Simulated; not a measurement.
Input:

Input:
```yaml
crystal:
  lattice:
    - [5.1892660477, 0.0, 0.0]
    - [0.0, 5.2417465448, 0.0]
    - [-0.9037797164, 0.0, 5.3026212795]
  atoms:
    - { symbol: Zr, position: [0.7242860956, 0.9561493036, 0.7898489373] }
    - { symbol: Zr, position: [0.2757139044, 0.0438506964, 0.2101510627] }
    - { symbol: Zr, position: [0.2757139044, 0.4561493036, 0.7101510627] }
    - { symbol: Zr, position: [0.7242860956, 0.5438506964, 0.2898489373] }
    - { symbol: O, position: [0.0648815603, 0.1738390734, 0.8501850817] }
    - { symbol: O, position: [0.9351184397, 0.8261609266, 0.1498149183] }
    - { symbol: O, position: [0.9351184397, 0.6738390734, 0.6498149183] }
    - { symbol: O, position: [0.0648815603, 0.3261609266, 0.3501850817] }
    - { symbol: O, position: [0.5489196937, 0.2567415145, 0.0247134234] }
    - { symbol: O, position: [0.4510803063, 0.7432584855, 0.9752865766] }
    - { symbol: O, position: [0.4510803063, 0.7567415145, 0.4752865766] }
    - { symbol: O, position: [0.5489196937, 0.2432584855, 0.5247134234] }
kpoints:
  mp_grid: { grid: [6, 5, 5] }
  band_path:
    path:
      - [[0.0, 0.0, 0.0], [0.0, 0.5, 0.0], [0.0, 0.5, 0.5], [0.0, 0.0, 0.5], [0.0, 0.0, 0.0], [-0.5, 0.0, 0.5], [-0.5, 0.5, 0.5], [0.0, 0.5, 0.0], [-0.5, 0.5, 0.0], [-0.5, 0.0, 0.0], [0.0, 0.0, 0.0]]  # Γ-Z-D-B-Γ-A-E-Z-C_2-Y_2-Γ
      - [VBM, CBM]
    npoints: 11
basis: { xc_grid: 2 }
hamiltonian:
  xc: pbe
  pseudopotentials: { paw: { folder: ./paw }, kind: paw }
scf:
  n_extra_bands: 24
  convergence: { dr2_threshold: 0.0000000001 }
  occupations: { method: fixed }
checkpoint: { write: static.run }
output:
  forces: true
  stress: true
  eigenvalues: true
  cutoff_correction: 700 eV
  dos:
    e_range: [-15.0, 12.0]
    de: 0.05
    nscf_kmesh: { grid: [8, 8, 8] }
    projected: { site_lists: { cell: [O, Zr] } }
```

Output (shortened):

```
Pseudopotential: Zr, paw, valence charge 12
Pseudopotential: O, paw, valence charge 6
Functional definition: PBE
Crystal: 12 atoms, lattice volume = 144.236 Å³
Basis set: ecut = 420 eV, 2841 PW (Γ), exchange–correlation on 72×72×72 points (8 copies of the dense FFT grid, shifted against one another)
Bands: 72, of which v1, the nominal top of the filled ones, is band 48 counted from 1 (47 counted from 0)
Symmetry: 4 space group operations
Space group: P21/c (ITA 14), of the structure as read, at distance tolerance 5.2e-5 Å
k-points: 48 of 150
SCF iter   1: F=—  HF=-21296.679981 eV  |F-HF|=—  |Δ(HF+E_count)|=         —  Δρ=5.47e-2  dr2=4.27e0  ethr=3.10e-3  ⟨swp⟩=4.0  Hψ=11487  notcnv=0  defer=885
preconditioner: auto → Resta (q_TF=auto, 2.549 Å⁻¹)
SCF iter   2: F=—  HF=-21296.299279 eV  |F-HF|=—  |Δ(HF+E_count)|=   3.81e-1  Δρ=3.22e-2  dr2=1.18e0  ethr=3.10e-3  ⟨swp⟩=2.9  Hψ=5526  notcnv=0  defer=1030
SCF iter   3: F=—  HF=-21296.318462 eV  |F-HF|=—  |Δ(HF+E_count)|=   1.92e-2  Δρ=1.64e-2  dr2=4.62e-1  ethr=1.23e-3  ⟨swp⟩=2.0  Hψ=3876  notcnv=0  defer=1017
SCF iter   4: F=—  HF=-21296.263392 eV  |F-HF|=—  |Δ(HF+E_count)|=   5.51e-2  Δρ=3.34e-3  dr2=1.39e-2  ethr=4.81e-4  ⟨swp⟩=2.2  Hψ=4817  notcnv=0  defer=1050
SCF iter   5: F=—  HF=-21296.277517 eV  |F-HF|=—  |Δ(HF+E_count)|=   1.41e-2  Δρ=2.63e-3  dr2=8.45e-3  ethr=1.45e-5  ⟨swp⟩=2.0  Hψ=4333  notcnv=0  defer=1056
SCF iter   6: F=—  HF=-21296.276590 eV  |F-HF|=—  |Δ(HF+E_count)|=   9.26e-4  Δρ=5.30e-4  dr2=3.86e-4  ethr=8.80e-6  ⟨swp⟩=2.0  Hψ=4217  notcnv=0  defer=1056
SCF iter   7: F=—  HF=-21296.277103 eV  |F-HF|=—  |Δ(HF+E_count)|=   5.13e-4  Δρ=1.61e-4  dr2=2.70e-5  ethr=4.02e-7  ⟨swp⟩=2.0  Hψ=4132  notcnv=0  defer=1050
SCF iter   8: F=—  HF=-21296.277085 eV  |F-HF|=—  |Δ(HF+E_count)|=   1.87e-5  Δρ=1.96e-5  dr2=4.96e-7  ethr=2.81e-8  ⟨swp⟩=2.0  Hψ=4105  notcnv=0  defer=864
SCF iter  11: F=-21296.277086 eV  HF=-21296.277086 eV  |F-HF|=5.46e-11  |Δ(HF+E_count)|=   1.04e-9  Δρ=2.08e-7  dr2=5.72e-11  ethr=1.00e-12  ⟨swp⟩=12.5  Hψ=18559  notcnv=0
SCF 1 converged in 11 iterations: F = -21296.277086 eV  dr2 = 5.72e-11
NSCF: frozen V_eff on 80 k-points
NSCF: frozen V_eff on 80 k-points
NSCF: frozen V_eff on 80 k-points
NSCF: frozen V_eff on 80 k-points
NSCF: frozen V_eff on 29 k-points
NSCF: frozen V_eff on 14 k-points
NSCF: frozen V_eff on 27 k-points
NSCF: frozen V_eff on 19 k-points
NSCF: frozen V_eff on 7 k-points
NSCF: frozen V_eff on 123 k-points
NSCF: frozen V_eff on 170 k-points
SCF converged after 11 iterations
Free energy (F): -21296.277086 eV
Harris-Foulkes:  -21296.277086 eV  (|F-HF|=5.46e-11)
Internal energy: -21296.277086 eV  (E = F + TS)
E sigma→0 (E₀):  -21296.277086 eV
Estimated correction to a cutoff of 700 eV: -0.029008 eV
Fermi energy:    10.086375 eV
--- Per-component energies (eV) ---
  E_band       = -402.499890
  E_kinetic    = 2617.501069
  E_local      = -5055.177881  (includes V_loc(G=0)·N_el)
  E_nonlocal   = 705.062365
  E_hartree    = 1760.636682
  E_xc         = -1198.620866
  E_vxc        = -1471.128188  (∫ρ·V_xc dr)
  E_paw        = -13154.034268  (= ΣΔE_a)
  E_vpaw       = -720.036888  (= ΣTr[D̂ρ^β])
  E_aug_tail   = 0.006117  (compensation charges beyond the density's cutoff)
  E_ewald      = -6971.650303
  E_smearing   =  0.000000  (= −TS)
  E_closure    = 0.000000  (closes the sum)
  Σ components = -21296.277086   (vs F -21296.277086, Δ=0.00e0)
  [band-id]    e_kinetic+e_local+e_nonlocal+2·e_hartree+e_vxc+e_vpaw+e_augmentation_tail = -402.500043   (vs E_band -402.499890, Δ=-1.53e-4)
--- Forces (eV/Å), atoms counted from 1 ---
  atom   1  Zr     0.00035676    -0.00011634     0.00074667
  atom   2  Zr    -0.00035676     0.00011634    -0.00074667
  atom   3  Zr    -0.00035676    -0.00011634    -0.00074667
  atom   4  Zr     0.00035676     0.00011634     0.00074667
  atom   5  O      0.00046295     0.00000796     0.00033855
  atom   6  O     -0.00046295    -0.00000796    -0.00033855
  atom   7  O     -0.00046295     0.00000796    -0.00033855
  atom   8  O      0.00046295    -0.00000796     0.00033855
  atom   9  O     -0.00042217    -0.00021444    -0.00000524
  atom  10  O      0.00042217     0.00021444     0.00000524
  atom  11  O      0.00042217    -0.00021444     0.00000524
  atom  12  O     -0.00042217     0.00021444    -0.00000524
  max |Σ_I F_I| component: 4.34e-19 eV/Å
--- Stress (GPa, compression-positive) ---
        0.001710       0.000000      -0.002523
        0.000000       0.000555       0.000000
       -0.002523       0.000000       0.003140
  P = ⅓ Tr σ = 0.0018 GPa (0.018 kbar)
--- Band table (eV; the first three rows and the last of 48) ---
  k-point 0: bands = ["-37.5178", "-37.4612", "-37.4560", "-37.4541", "-16.0943", "-16.0387", "-16.0330", "-15.7398", "-15.6389", "-15.5928", "-15.5383", "-15.5043", "-15.4708", "-15.4542", "-15.4046", "-15.3297", "-7.4044", "-6.4333", "-6.2511", "-6.2240", …
  k-point 1: bands = ["-37.5122", "-37.4659", "-37.4560", "-37.4551", "-16.0607", "-16.0027", "-15.9842", "-15.7754", "-15.6946", "-15.5633", "-15.5371", "-15.5278", "-15.4733", "-15.4446", "-15.4121", "-15.3862", "-7.2563", "-6.3909", "-6.2574", "-6.1882", …
  k-point 2: bands = ["-37.4978", "-37.4799", "-37.4559", "-37.4557", "-15.9686", "-15.9265", "-15.8765", "-15.8203", "-15.8072", "-15.6422", "-15.5148", "-15.5131", "-15.4915", "-15.4736", "-15.4363", "-15.4281", "-6.8746", "-6.4301", "-6.2898", "-6.2199", …
  k-point 47: bands = ["-37.4826", "-37.4794", "-37.4652", "-37.4619", "-16.0509", "-16.0363", "-15.9980", "-15.9751", "-15.5883", "-15.5538", "-15.5088", "-15.4812", "-15.4586", "-15.4470", "-15.3953", "-15.3828", "-6.7346", "-6.6586", "-6.4578", "-6.4435", …
```

Cost: around 2.7 core-minutes (rough) on shared cores.

Space group P2_1/c. The PBE relaxation kept the symmetry of its start. No spin polarisation was allowed. Spin–orbit coupling is left out wherever it is not named.

Potentials: the earlier of the program's two PAW sets.

The program is a plane-wave DFT code.
